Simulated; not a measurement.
With plane-wave PAW r²SCAN, NiO in the nearly rock salt structure (R-3m) relaxes to a = 2.949 Å, c = 7.194 Å. Ni has 6 nearest neighbours from 2.08 Å (octahedral); O has 6 nearest neighbours from 2.08 Å (octahedral). Against the elements it lies at -1.15 eV/atom, with no fitted shifts.

The Kohn–Sham gap is 2.39 eV (indirect). The magnetic state found is antiferromagnetic.

The cell lies within 0.08 Å of space group Fm-3m (rock salt), so the lower symmetry may be a remainder of the relaxation or due to the spin order. The cell was relaxed with r²SCAN under the symmetry of its start, as lowered by the spin order. The final state is antiferromagnetic, chosen from 3 collinear starts compared on coarse meshes (ties went to the first, and starts can fall back to one state), not a proven ground state. Textbook magnetic order: antiferromagnetic. Other orbital occupations within this spin state were not tried. No Hubbard U is applied. The references are the lowest solids computed at this level, not always the standard phases (solids in place of the gases).

Potentials: the earlier of the program's two PAW sets. The files were generated under PBE; for other functionals the program regenerates the frozen cores, and for LDA and PBEsol the local potential too.
